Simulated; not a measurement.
Consider the following.

NiBi3:
```cif
data_Bi3Ni
_chemical_formula_sum 'Bi3 Ni1'
_space_group_name_H-M_alt 'P 1'
_space_group_IT_number 1
_cell_length_a 4.64923
_cell_length_b 4.64923
_cell_length_c 4.64923
_cell_angle_alpha 90.000
_cell_angle_beta 90.000
_cell_angle_gamma 90.000
loop_
_space_group_symop_operation_xyz
  'x, y, z'
loop_
_atom_site_label
_atom_site_type_symbol
_atom_site_fract_x
_atom_site_fract_y
_atom_site_fract_z
_atom_site_occupancy
Bi1 Bi 0.00000 0.50000 0.50000 1
Bi2 Bi 0.50000 0.50000 0.00000 1
Bi3 Bi 0.50000 0.00000 0.50000 1
Ni1 Ni 0.00000 0.00000 0.00000 1
```

This is the PBEsol-relaxed structure.

Q: All from plane-wave PAW PBEsol, unless another level is named. Predict the density of states at the Fermi level.

A: 0.74 states/eV per atom (mean over ±0.08 eV).

Q: What about the formation energy from the elements (no fitted shifts)?

A: 41 kJ/mol-atom.

Q: What about the gap with spin–orbit coupling?

A: none (metallic).

Space group Pm-3m (Cu3Au type). A made-up cell: these elements were put on the sites of a structure type; neither database checked (COD, Materials Project) lists it. Its standing as an ambient phase is unchecked. The cell was relaxed with PBEsol under the symmetry of its start. At this level the phase is dynamically unstable (imaginary phonons). The workflow began spin-polarised and lost its moments. The references are the lowest solids computed at this level, not always the standard phases. Spin–orbit coupling is left out wherever it is not named.

Potentials: the earlier of the program's two PAW sets. The files were generated under PBE; for other functionals the program regenerates the frozen cores, and for LDA and PBEsol the local potential too.
